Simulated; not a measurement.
Trial structure of TbTeN3, not yet relaxed:

```yaml
crystal:
  lattice:
    - [4.21007, 0.00000, 0.00000]
    - [0.00000, 4.21007, 0.00000]
    - [0.00000, 0.00000, 4.22923]
  atoms:
    - { symbol: Tb, position: [0.00000, 0.00000, 0.00000] }
    - { symbol: Te, position: [0.50000, 0.50000, 0.49000] }
    - { symbol: N, position: [0.50000, 0.50000, 0.01900] }
    - { symbol: N, position: [0.50000, 0.00000, 0.51700] }
    - { symbol: N, position: [0.00000, 0.50000, 0.51700] }
```

Method: DFT PBE, scalar-relativistic, plane waves, PAW, and for the lanthanide a 4f-in-core norm-conserving potential. Settings: cutoff 690 eV, Γ-centred mesh 4×4×4 on the computed 5-atom cell, Gaussian smearing of 0.10 eV; no spin polarisation.

Energies over the elements count from the elements' standard structures at the same level (N₂ as a molecule), with no fitted energy shifts.

Question: Estimate its pressure, forces and energy as it stands.

Answer: The pressure is -15.2 GPa (the mean over three directions, positive in compression), the largest force is 0.93 eV/Å, and the energy is +0.48 eV/atom against the elements. The shortest distance is 1.99 Å.

Question: Is it a good guess?

Answer: A rough one: relaxing gains about 0.35 eV/atom (the start's value is from the coarse mesh, so the gain is rough) in 22 ionic steps and ends at +0.13 eV/atom on the finer mesh. The symmetry stays P4mm (No. 99). The volume per atom shrinks by 2.4 %, from 15.0 to 14.6 Å³. The shortest distance goes from 1.99 Å (Te–N) to 1.94 Å (Te–N). The ratio c/a of the conventional cell changes by a factor of 1.36. Conventional cell: a = 3.772 Å, c = 5.142 Å. Tb has 4 N at 2.39 Å, 4 N at 2.82 Å and 4 Te at 3.51 Å; Te has 5 N at 1.94–2.05 Å, 1 N at 3.20 Å and 4 Tb at 3.51 Å; N on a site of symmetry 4mm has 1 Te at 1.94 Å and 4 Tb at 2.82 Å; 1 more site not described.

The last run used a 10×10×8 mesh (in the run's order of axes) for its 5-atom cell and Gaussian smearing of 0.10 eV. Spin–orbit coupling, which can matter for Te, is left out. The reference form of Te is held partly by dispersion forces, which this level lacks. The relaxation can't lower the symmetry of the start, and the grade says only how near the guess is to its own end. A structure relaxed within its symmetry needn't be a true minimum.

The lanthanide is trivalent by construction, without f bands, f moments or other valences. The reference runs of the other elements, and any phases without the lanthanide, used 420 eV, which shifts energies against them by under 10 meV/atom. The lanthanide's reference is the lowest of its hcp, dhcp and fcc cells.

Wall time of the runs with 5 atoms in the input, where recorded: PBE single point, 10 s; PBE cell relaxation (2 runs), 2.1 to 4.1 min each. They ran on one thread of Intel Xeon at 2.7 GHz. Launch command: `dft run input.yaml --threads 1 --pin off --max-ram 2560MiB --backend cpu --events-out ev --progress --plain --runs-dir out`. This isn't a like-for-like benchmark. The hosts were shared with other jobs. The program was a development build.
